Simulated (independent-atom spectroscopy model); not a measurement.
**X-ray reflectivity of C / SiO₂**

Calculated: specular X-ray reflectivity by Parratt recursion with Névot-Croce roughness and Henke factors; no beam divergence or background; θ is the grazing angle of incidence, not 2θ. Photon energy 10000 eV; layers from the top.

| layer | density (g/cm³) | thickness (nm) | roughness of its top (nm) |
| --- | --- | --- | --- |
| C | 2 | 6.08 | 0.17 |
| SiO₂ | 2.2 | substrate | 0.49 |

```csv
θ (°),log₁₀ R
0.1,0.00
0.15,-0.01
0.2,-1.02
0.25,-1.73
0.3,-2.19
0.35,-2.52
0.4,-2.74
0.45,-2.91
0.5,-3.06
0.55,-3.20
0.6,-3.34
0.65,-3.50
0.7,-3.66
0.75,-3.82
0.8,-3.98
0.85,-4.13
0.9,-4.24
0.95,-4.33
1,-4.39
1.05,-4.44
1.1,-4.50
1.15,-4.56
1.2,-4.64
1.25,-4.73
1.3,-4.83
1.35,-4.93
1.4,-5.02
1.45,-5.10
1.5,-5.16
1.55,-5.21
1.6,-5.25
1.65,-5.29
1.7,-5.34
1.75,-5.39
1.8,-5.45
1.85,-5.51
1.9,-5.58
1.95,-5.65
2,-5.71
2.05,-5.76
2.1,-5.81
2.15,-5.85
2.2,-5.89
2.25,-5.93
2.3,-5.97
2.35,-6.01
2.4,-6.06
2.45,-6.11
2.5,-6.17
2.55,-6.22
```

The reflectivity stays below one half from 0.2° on. Away from its ends the grid shows no minima deeper than 0.02 in log₁₀ R, and log₁₀ R is -6.2 at 2.55°.
